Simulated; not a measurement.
Q: Each is relaxed and computed with an electronic-structure code at the r²SCAN level (PAW). Which is the only one with a gap?
A) ZnGaNO, Pna2_1 (Zn on 4a, Ga on 4a, O on 4a, N on 4a)
B) GaSb, P6_422 (Ga on 3c, Sb on 3d)
C) GaP, rock salt
D) GaAs, Pa-3 (Ga on 8c, As on 8c)

A: A, ZnGaNO, Pna2_1 (Zn on 4a, Ga on 4a, O on 4a, N on 4a). ZnGaNO: gap 1.69 eV; GaSb: metal; GaAs: metal; GaP: metal. Typed or built starts, not in the databases checked: ZnGaNO, Pna2_1 (Zn on 4a, Ga on 4a, O on 4a, N on 4a); GaSb, P6_422 (Ga on 3c, Sb on 3d); GaP, rock salt. Not the usual ambient phase: GaSb, P6_422 (Ga on 3c, Sb on 3d); GaAs, Pa-3 (Ga on 8c, As on 8c); GaP, rock salt. All cells were relaxed under the symmetry of their starts (and spin orders); stability against distortions was not tested throughout. Spin–orbit coupling is left out wherever it is not named.

Potentials: the earlier of the program's two PAW sets. The files were generated under PBE; for other functionals the program regenerates the frozen cores, and for LDA and PBEsol the local potential too.
